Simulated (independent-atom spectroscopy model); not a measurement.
## X-ray reflectivity of WO₃ / Si

Model calculation of the specular X-ray reflectivity by Parratt recursion with Névot-Croce roughness and Henke factors; no beam divergence or background; θ is the grazing angle of incidence, not 2θ. Photon energy 8047.8 eV; layers from the top.

| layer | density (g/cm³) | thickness (nm) | roughness of its top (nm) |
| --- | --- | --- | --- |
| WO₃ | 6.62 | 4.05 | 0.83 |
| Si | 2.33 | substrate | 0.92 |

(θ (°), log₁₀ R): (0.100, -0.02), (0.150, -0.03), (0.200, -0.06), (0.250, -0.42), (0.300, -0.70), (0.350, -0.92), (0.400, -1.11), (0.450, -1.30), (0.500, -1.49), (0.550, -1.68), (0.600, -1.87), (0.650, -2.07), (0.700, -2.28), (0.750, -2.49), (0.800, -2.73), (0.850, -2.97), (0.900, -3.24), (0.950, -3.53), (1.000, -3.83), (1.050, -4.15), (1.100, -4.43), (1.150, -4.62), (1.200, -4.69), (1.250, -4.70), (1.300, -4.70), (1.350, -4.72), (1.400, -4.76), (1.450, -4.83), (1.500, -4.92), (1.550, -5.03), (1.600, -5.16), (1.650, -5.30), (1.700, -5.46), (1.750, -5.64), (1.800, -5.83), (1.850, -6.04), (1.900, -6.26), (1.950, -6.49), (2.000, -6.74), (2.050, -6.98), (2.100, -7.22), (2.150, -7.44), (2.200, -7.63), (2.250, -7.78), (2.300, -7.91), (2.350, -8.03), (2.400, -8.15), (2.450, -8.27), (2.500, -8.40), (2.550, -8.55), (2.600, -8.71), (2.650, -8.88)

The reflectivity stays below one half from 0.25° on. Away from its ends the grid shows no minima deeper than 0.02 in log₁₀ R, and log₁₀ R is -8.9 at 2.65°.
